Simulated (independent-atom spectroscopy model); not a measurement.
LuSi₂: electron backscattering and penetration

Material: LuSi₂, density 7.783 g/cm³ (from a cell in the Crystallography Open Database). Monte Carlo simulation with 6000 electron tracks, free-atom Dirac elastic cross sections and the Joy-Luo stopping power; no straggling, secondaries or channelling.

Beam tilt 30° from the normal.

```tsv
beam (keV)	backscatter coefficient	mean exit energy / beam energy	depth holding 99 % of tracks (nm)	median deposition depth (nm)	radius holding 90 % of exits (nm)
2	0.39	0.71	40	11	19
3	0.41	0.73	68	19	34
20	0.45	0.76	1200	340	650
```

Run: 0.82 s of CPU time on 1 thread of Intel(R) Xeon(R) Processor @ 2.60GHz (shared host), peak memory 0.87 GiB.
